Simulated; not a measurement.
Starting cell, TiS₂ (CdI2 type):

```
CELL_PARAMETERS angstrom
      6.72118     0.00000     0.00000
     -1.68029     2.91036     0.00000
      0.00000     0.00000     5.52244
ATOMIC_POSITIONS crystal
  Ti 0.00000 0.00000 0.00000
  Ti 0.50000 0.00000 0.00000
  S  0.16667 0.66667 0.25857
  S  0.66667 0.66667 0.25857
  S  0.33333 0.33333 0.74143
  S  0.83333 0.33333 0.74143
```

Scan: atom 3 (S, nearest neighbour Ti at 2.409 Å; its periodic images, 3.4 Å or more away, move with it) is displaced along Cartesian z, direction (0.000, 0.000, 1.000) in Cartesian axes, by s. The other atoms stay.

Computed with PBE-D3(BJ) (plane waves to 420 eV, PAW, scalar-relativistic). k mesh 13×13×7 (Γ-centred), Fermi-Dirac smearing 0.05 eV. The energy includes the smearing's −TS. With partly filled bands, energies and forces of such displacements shift with the k mesh and the smearing. At this level the bands of TiS2 touch or barely overlap. TiS2 is run without spin polarisation. TiS2 was relaxed with its symmetry unable to fall. The zero of ΔE is the undisplaced structure.

Successive frames, forces in eV/Å:

```csv
frame,ΔE (eV/cell),F on Ti1,F on Ti2,F on S3,F on S4,F on S5,F on S6
s = -0.144 Å,0.110,"(-0.341, -0.197, -0.693)","(0.352, 0.203, -0.416)","(-0.009, -0.005, 1.548)","(0.004, 0.002, 0.046)","(0.073, 0.042, -0.235)","(-0.079, -0.046, -0.249)"
s = -0.096 Å,0.048,"(-0.209, -0.121, -0.455)","(0.214, 0.123, -0.274)","(-0.005, -0.003, 1.018)","(0.003, 0.002, 0.033)","(0.048, 0.028, -0.156)","(-0.051, -0.030, -0.165)"
s = -0.048 Å,0.012,"(-0.096, -0.055, -0.224)","(0.097, 0.056, -0.135)","(-0.002, -0.001, 0.502)","(0.002, 0.001, 0.018)","(0.023, 0.013, -0.079)","(-0.025, -0.014, -0.083)"
s = 0.000 Å,0.000,"(0.000, 0.000, 0.000)","(0.000, 0.000, 0.000)","(0.001, 0.000, 0.003)","(0.001, 0.000, 0.003)","(-0.001, 0.000, -0.003)","(-0.001, 0.000, -0.003)"
```

Q: What are the energy and the forces in the next frame, s = 0.048 Å?

A: ΔE (eV/cell) = 0.011.

```csv
atom,Fx,Fy,Fz
Ti1,0.079,0.045,0.215
Ti2,-0.077,-0.045,0.130
S3,0.002,0.001,-0.478
S4,-0.001,-0.001,-0.014
S5,-0.024,-0.014,0.072
S6,0.022,0.013,0.075
```

(A displaced cell: forces are minus the slopes of the energy, force constants its curvatures, and phonons follow from these.)
